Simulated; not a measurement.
# How far is this BeGaN from the hull?

Computed with DFT PBE, scalar-relativistic, plane waves, PAW. Settings: cutoff 420 eV, Γ-centred meshes spaced at most about 0.3 Å⁻¹, and about 0.25 Å⁻¹ or finer for metals (2π included), Gaussian smearing. No spin polarisation.

Formation energies are uncorrected and refer to the elements' standard structures at the same level (N₂ as a molecule).

These are static total energies at zero pressure.

The competitors are the elements and 2 reference phases of this chemical system (from databases or known types: Be3N2, GaN), relaxed at the same level; other known phases may be missing.

The candidate was reached from: a relaxed cell, shaken at random and relaxed again.

```
Be Ga N
1.0
     2.94993    0.00000    0.00000
     0.00000    6.49730    0.00000
     0.00000    0.00000    3.84529
Be Ga N
2 2 2
Cartesian
  0.0000 3.4738 0.8293
  1.4750 3.0235 2.7520
  1.4750 5.8691 1.6334
  0.0000 0.6282 3.5561
  1.4750 3.9968 1.3856
  0.0000 2.5005 3.3083
```

Question: Into what would it decompose?

Answer: Its formation energy is -0.538 eV/atom. The lowest competing mixture at this composition is this:

```csv
phase,space group,source,share of atoms,ΔE_f (eV/atom)
Ga,-,element,0.2222,-0.0013
Be3N2,Ia-3 (No. 206),Materials Project,0.5556,-1.053
GaN,P6_3mc (No. 186),Materials Project,0.2222,-0.443
```

The lowest database cell of Ga (-0.0013) lies slightly below the reference, hence the non-zero entry.

The mixture lies at -0.684 eV/atom, and the candidate lies 146 meV/atom above it. The candidate matches no cell in the subsets of the Crystallography Open Database and the Materials Project at hand. It is metastable at best. Whether it is a true minimum wasn't tested by phonons.
